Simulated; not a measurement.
**Property card for CaZn₂P₂**

CaZn2P2:
```
CaZn2P2
1.0
    4.01310     0.00000     0.00000
   -2.00655     3.47545     0.00000
    0.00000     0.00000     6.81299
Ca Zn P
1 2 2
Direct
  0.00000   0.00000   0.00000
  0.33333   0.66667   0.63318
  0.66667   0.33333   0.36682
  0.66667   0.33333   0.73650
  0.33333   0.66667   0.26350
```

Space group P-3m1 (No. 164); conventional cell a = b = 4.013 Å, c = 6.813 Å, α = β = 90.00°, γ = 120.00°.

Method: r²SCAN in a plane-wave PAW code. The cell and atoms are relaxed at this level. Other levels are named where they apply.

Cell and energy:

| Item | Value |
|---|---|
| Volume per atom | 19.00 Å³ |
| Density | 4.07 g/cm³ |
| Formation energy from the elements (no fitted shifts) | -0.85 eV/atom |

Electronic structure:

| Property | Result |
|---|---|
| Band gap | 1.12 eV (indirect) |
| Valence-band maximum | at Γ |
| Conduction-band minimum | at M (3 equivalent valleys) |
| Smallest direct gap on the standard path | 1.43 eV |
| Electron effective mass | 0.13, 1.1, 1.3 mₑ (principal values) |
| Hole effective mass, band 1 of 2 at the edge | 0.46 along x, 0.61 along z (mₑ) |
| Hole effective mass, band 2 of 2 at the edge | 0.12 along x, 0.61 along z (mₑ) |
| HSE06 gap on the r²SCAN cell | 1.52 eV |

Mechanics:

| Quantity | Result |
|---|---|
| Bulk modulus (Birch–Murnaghan fit) | 74.0 GPa |
| Pressure derivative B′ | 4.1 |

Charges:

| Property | Value |
|---|---|
| Bader charges | Ca +1.45, Zn +0.64, P -1.36 e |

The first step of the workflow began from a Materials Project structure, measured or hypothetical; the Crystallography Open Database files this formula in space group No. 164, but the cells were not matched. Its standing as an ambient phase is unchecked. The r²SCAN relaxation kept the symmetry of its start; whether a distortion lowers the energy is not shown. The references are the lowest solids computed at this level, not always the standard phases.

Potentials: the later of the program's two PAW sets.
